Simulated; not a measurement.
From formation energies to a reaction energy: La2AlF

Method: DFT PBE, scalar-relativistic, plane waves, PAW. Settings: cutoff 420 eV, Γ-centred meshes spaced at most about 0.3 Å⁻¹, and about 0.25 Å⁻¹ or finer for metals (2π included), Gaussian smearing. No spin polarisation.

Energies over the elements count from the elements' standard structures at the same level (F₂ as a molecule), with no fitted energy shifts.

These are static total energies at zero pressure.

A trial structure of La2AlF (reached from: random cell; relaxed: space group P-3m1 (No. 164), a = 3.733 Å, c = 8.101 Å) has a formation energy of -1.276 eV/atom. At its composition the lowest mixture among the elements and 9 reference phases computed alike (others may be missing) consists of these:

| phase | source | ΔE_f (eV/atom) |
| --- | --- | --- |
| La (solid) | element | 0.000 |
| LaAl (Cmcm) | Materials Project | -0.408 |
| LaF3 (P-3c1) | Materials Project | -4.139 |

Task: Write the balanced decomposition and find its energy per atom, per formula unit and per mole of formula units.

Result: Balancing La, Al and F gives 3 La2AlF → 2 La + 3 LaAl + LaF3. The left side holds 12 atoms, and the products take 2/12 (La), 6/12 (LaAl) and 4/12 (LaF3) of them. The mixture therefore lies at 2/12 × (0.000) + 6/12 × (-0.408) + 4/12 × (-4.139) = -1.584 eV/atom. The reaction energy is -1.584 − (-1.276) = -0.308 eV/atom. Times 4 atoms that is -1.232 eV per La2AlF, and times 96.485 it is -119 kJ per mole of La2AlF. Decomposition is downhill, so the trial structure is unstable against this mixture.
